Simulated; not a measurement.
BN:
```cif
data_B2N2
_chemical_formula_sum 'B2 N2'
_space_group_name_H-M_alt 'P63mc'
_space_group_IT_number 186
_space_group_name_Hall 'P 6c -2c'
_cell_length_a 2.54058
_cell_length_b 2.54058
_cell_length_c 4.20266
_cell_angle_alpha 90.000
_cell_angle_beta 90.000
_cell_angle_gamma 120.000
loop_
_atom_site_label
_atom_site_type_symbol
_atom_site_symmetry_multiplicity
_atom_site_Wyckoff_symbol
_atom_site_fract_x
_atom_site_fract_y
_atom_site_fract_z
_atom_site_occupancy
B1 B 2 b 0.33333 0.66667 0.49974 1
N1 N 2 b 0.33333 0.66667 0.12526 1
```

Relaxed at zero pressure with DFT-PBEsol with PAW potentials.

### Question
The volume is lowered by 9 % and shape and atoms relax at that volume. What pressure results, and how do the axes share the change?

### Answer
43.1 GPa; a -3.1 %, b -3.1 %, c -3.0 %; the energy rises by 66 meV/atom.

### Question
The gap sampled on the k-mesh is 4.96 eV before. And after?

### Answer
4.73 eV.

### Question
Give the new structure.

### Answer

Space group P6₃mc (No. 186); a = 2.4612 Å, b = 2.4612 Å, c = 4.0750 Å, α = 90.00°, β = 90.00°, γ = 120.00°

| atom | site | symmetry | x | y | z |
|---|---|---|---|---|---|
| B | 2b | 3m. | 0.3333 | 0.6667 | 0.4994 |
| N | 2b | 3m. | 0.3333 | 0.6667 | 0.1256 |

The phase is kept; no other phase was compared at this pressure.

Space group P6_3mc (wurtzite). The cell was relaxed with PBEsol under the symmetry of its start.

Potentials: the earlier of the program's two PAW sets. The files were generated under PBE; for other functionals the program regenerates the frozen cores, and for LDA and PBEsol the local potential too.
